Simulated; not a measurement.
**Which starts lead to the lowest Ca2Bi cell?**

These are results of DFT PBE, scalar-relativistic, plane waves, PAW, not measurements. The screen uses 420 eV, coarse Γ-centred meshes (up to 0.6 Å⁻¹ on the start cell), Gaussian smearing of 0.2 eV, tolerances of 0.08 eV/Å and 0.8 GPa and 16 steps at most, with the symmetry of each start kept. No spin polarisation. Energies are free energies per atom, good to about 0.1 eV/atom between metallic cells, end volumes are rough, and groups of ends are read at 0.1 Å.

The candidates are structure types from databases with the species swapped and random cells on Wyckoff sites, with guessed sizes.

```tsv
#	made from	sites	V start (Å³/atom)
1	random sites (P4mm)	Ca 1a, 2c, 1b; Bi 1a, 1a	25.7
2	La2Sb cell (I4/mmm)	Ca 4c, 4e; Bi 4e	27.8
3	Ti2Cd cell (I4/mmm)	Ca 4e; Bi 2a	27.7
4	Cu2As cell (P4/nmm)	Ca 2a, 2c; Bi 2c	22.8
5	random sites (Fm-3m)	Ca 8c; Bi 4b	31.3
6	random sites (P-4m2)	Ca 2g; Bi 1c	30.4
7	SmSi2 cell (I4_1/amd)	Ca 8e; Bi 4a	24.9
8	NbSe2 cell (R3m)	Ca 3a, 3a; Bi 3a	25.8
9	TmI2 cell (P-3m1)	Ca 2d; Bi 1a	25.3
10	Na2Au cell (I4/mcm)	Ca 8h; Bi 4a	32.3
11	TaPt2 cell (Cmcm)	Ca 8g; Bi 4c	25.7
12	random sites (P6/mmm)	Ca 2d, 2e; Bi 2c	30.7
13	random sites (F-43m)	Ca 4d, 4a; Bi 4c	25.4
14	random sites (R-3m)	Ca 9d, 3b; Bi 6c	26.6
15	Ag2S cell (P2_1/m)	Ca 2e, 2c; Bi 2e	25.9
16	TmGe2 cell (Cmcm)	Ca 4c, 4c; Bi 4c	25.6
17	random sites (P-62m)	Ca 3f, 1b; Bi 2e	27.2
18	random sites (Cmmm)	Ca 4e; Bi 2c	28.6
19	random sites (R-3m)	Ca 9e, 3b; Bi 6c	26.5
20	MoS2 cell (P-6m2)	Ca 2h; Bi 1a	35.2
21	CaPd2 cell (Fd-3m)	Ca 16d; Bi 8a	27.8
22	random sites (Amm2)	Ca 4d; Bi 2b	27.6
23	random sites (P-6m2)	Ca 1e, 1b; Bi 1f	32.3
24	random sites (Fd-3m)	Ca 16c; Bi 8b	27.3
25	random sites (P4_2/nmc)	Ca 4d; Bi 2b	27.8
26	random sites (P6/mmm)	Ca 3f, 1b; Bi 2d	25.7
27	random sites (Pmm2)	Ca 2h; Bi 1b	30.0
28	NdCo2 cell (I4_1/amd)	Ca 8d; Bi 4a	26.1
29	random sites (F-43m)	Ca 16e; Bi 4b, 4d	31.3
30	random sites (P6/mmm)	Ca 2d; Bi 1b	28.9
31	random sites (Fm-3m)	Ca 8c; Bi 4a	29.0
32	PbI2 cell (P6_3mc)	Ca 2b, 2a; Bi 2b	29.1
33	PdF2 cell (P4_2/mnm)	Ca 4f; Bi 2a	28.4
34	NiO2 cell (C2/m)	Ca 4i; Bi 2a	29.1
35	random sites (Cmmm)	Ca 4f; Bi 2b	29.1
36	random sites (P6/mmm)	Ca 4h; Bi 2c	29.2
37	random sites (Pn-3m)	Ca 4c; Bi 2a	30.8
38	BaGa2 cell (P6mm)	Ca 2b; Bi 1a	31.6
```

Task: What does the screen give?

Result: The lowest end has space group I4/mmm (No. 139) and 33.4 Å³/atom; only candidate 2 reaches it. The lowest start before relaxing, candidate 2, is that one. 1 other end lies within 0.1 eV/atom of it, so the top isn't resolved yet.

```
 #  E start (eV/atom)  E end (eV/atom)  end group  V end (Å³/atom)       finished  same end as
 2               0.17             0.00     I4/mmm             33.4            yes            -
 4               0.94             0.09     P4/nmm             33.4            yes            -
25               1.27             0.11     I4/mmm             36.0            yes            -
34               1.13             0.12       R-3m             35.4  stopped early            -
 5               0.19             0.12      Fm-3m             36.1            yes           25
31               0.31             0.12      Fm-3m             35.2            yes           25
15               1.58             0.14       Cmcm             32.2            yes            -
16               0.59             0.17       Cmcm             32.6            yes            -
10               0.32             0.20     I4/mcm             35.4            yes            -
26               0.88             0.21     P6/mmm             37.7            yes            -
 6               0.89             0.23     P4/mmm             37.7            yes            -
18               0.80             0.23       Cmmm             37.2            yes            6
35               0.51             0.23       Cmmm             37.3            yes            6
33               1.01             0.24   P4_2/mnm             42.2            yes            -
22               1.80             0.24       Cmmm             37.3            yes            6
11               0.52             0.25     I4/mmm             33.9            yes            -
 3               0.78             0.27     I4/mmm             35.1            yes            -
32               0.85             0.27     P6_3mc             42.5            yes            -
 9               1.61             0.29      P-3m1             44.4            yes            -
27               1.13             0.33       Pmmm             39.2            yes            -
 8               1.61             0.39        R3m             37.1            yes            -
23               1.39             0.45      P-6m2             51.3            yes            -
 7               1.32             0.46   I4_1/amd             34.5  stopped early            -
 1               4.77             0.47       P4mm             41.0  stopped early            -
38               1.42             0.49     P6/mmm             32.7            yes            -
12               1.20             0.54     P6/mmm             35.7            yes            -
13               1.04             0.54      F-43m             37.6            yes            -
30               2.70             0.62     P6/mmm             37.1            yes            -
19               1.04             0.66      Fd-3m             34.1            yes            -
28               0.84             0.66      Fd-3m             34.3            yes           19
21               0.77             0.67      Fd-3m             33.4            yes           19
24               0.79             0.67      Fd-3m             33.2            yes           19
14               1.90             0.67       R-3m             51.8            yes            -
37               2.17             0.69      Pn-3m             54.6            yes            -
20              11.62             0.71      P-6m2             46.3  stopped early            -
17               3.06             0.74      P-62m             68.8            yes            -
36               2.41             1.12     P6/mmm             54.0            yes            -
29               3.06             1.29      F-43m             70.6            yes            -
```

Energies count from the lowest end; groups are read at 0.1 Å. Cells stopped early, at the step cap or the time limit, are upper bounds. Ends are matched loosely, so a merged end can be a slightly distorted copy, and ends listed apart can be strained forms of one structure.

Spin–orbit coupling, which can matter for Bi, is left out. The runs shown took about 32 CPU minutes on Intel(R) Xeon(R) Platinum 8175M CPU @ 2.50GHz (Skylake/Cascade Lake), a shared host. Some candidate types were left out of the draw beforehand, so a known form may be missing.
